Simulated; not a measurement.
Ge:
```yaml
crystal:
  lattice:
    - [4.00347, 0.00000, 0.00000]
    - [-2.00173, 3.46710, 0.00000]
    - [0.00000, 0.00000, 13.14538]
  atoms:
    - { symbol: Ge, position: [0.00000, 0.00000, 0.40681] }
    - { symbol: Ge, position: [0.00000, 0.00000, 0.59319] }
    - { symbol: Ge, position: [0.00000, 0.00000, 0.90681] }
    - { symbol: Ge, position: [0.00000, 0.00000, 0.09319] }
    - { symbol: Ge, position: [0.33333, 0.66667, 0.34412] }
    - { symbol: Ge, position: [0.66667, 0.33333, 0.65588] }
    - { symbol: Ge, position: [0.66667, 0.33333, 0.84412] }
    - { symbol: Ge, position: [0.33333, 0.66667, 0.15588] }
```

Relaxed with r²SCAN.

### Question
Decompose the optical modes at the zone centre into irreducible representations, and say which are infrared and Raman allowed.

### Answer
Point group 6/mmm: Γ_opt = 2A1g + A2u + 2B1g + 2B2u + 2E1g + E1u + 2E2g + 2E2u. Infrared: A2u, E1u. Raman: A1g, E1g, E2g.

### Question
Assign frequencies (DFPT, r²SCAN in a plane-wave PAW code).

### Answer
E2u 52, E2g 56, E1g 61, B1g 135, B2u 137, A2u 223, A1g 238, B2u 278, B1g 283, E1u 283, E2g 286, E2u 287, E1g 296, A1g 297 cm⁻¹.

Subscripts of B labels follow the axes of the standard setting.

Space group P6_3/mmc. The first step of the workflow began from a Materials Project structure, measured or hypothetical; the Crystallography Open Database copy checked does not list it. It is not the phase usual at ambient conditions (space group No. 227). The cell was relaxed with r²SCAN under the symmetry of its start; phonons on a q-mesh show no instability.

Potentials: the later of the program's two PAW sets.
